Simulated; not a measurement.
Ca4Sb2O:
```
CELL_PARAMETERS angstrom
     -2.31991     2.31991     8.06177
      2.31991    -2.31991     8.06177
      2.31991     2.31991    -8.06177
ATOMIC_POSITIONS crystal
  Ca 0.66485 0.66485 0.00000
  Ca 0.33515 0.33515 0.00000
  Ca 0.00000 0.50000 0.50000
  Ca 0.50000 0.00000 0.50000
  Sb 0.86052 0.86052 0.00000
  Sb 0.13948 0.13948 0.00000
  O  0.50000 0.50000 0.00000
```

Relaxed with PBEsol. Special points in fractions of this cell's reciprocal vectors: Γ (0.000, 0.000, 0.000); X (0.000, 0.000, 0.500); P (0.250, 0.250, 0.250); N (0.000, 0.500, 0.000); M (0.500, 0.500, -0.500); S (0.271, 0.729, -0.271); S0 (-0.271, 0.271, 0.271); R (-0.041, 0.041, 0.500); G (0.500, 0.500, -0.041).

**Question.** List the band energies nearest the valence-band maximum at these points for PBEsol with spin–orbit coupling (plane waves, PAW).

**Answer.** In eV from the valence-band maximum; about four levels below and three above (degenerate sets whole), none deeper than 8.9 eV; points with the same levels are listed once.

| k | below | above |
|---|---|---|
| Γ | -0.02 -0.02 0.00 0.00 | 1.07 1.07 1.25 1.25 |
| X | -1.54 -1.54 -1.25 -1.25 | 1.15 1.15 1.52 1.52 |
| P | -1.55 -1.55 -1.30 -1.30 | 1.32 1.32 1.33 1.33 |
| N | -1.10 -1.10 -0.92 -0.92 | 1.77 1.77 2.06 2.06 |
| M | -0.65 -0.65 -0.31 -0.31 | 0.63 0.63 1.15 1.15 |
| S | -1.08 -1.08 -0.91 -0.91 | 1.67 1.67 2.11 2.11 |
| R | -1.52 -1.52 -1.25 -1.25 | 1.16 1.16 1.56 1.56 |

Space group I4/mmm. The first step of the workflow began from a Materials Project structure, measured or hypothetical; the Crystallography Open Database files this formula in space group No. 139, but the cells were not matched. Whether it is the stable phase at ambient conditions was not checked. The PBEsol relaxation kept the symmetry of its start; whether a distortion lowers the energy is not shown.

Potentials: the later of the program's two PAW sets.
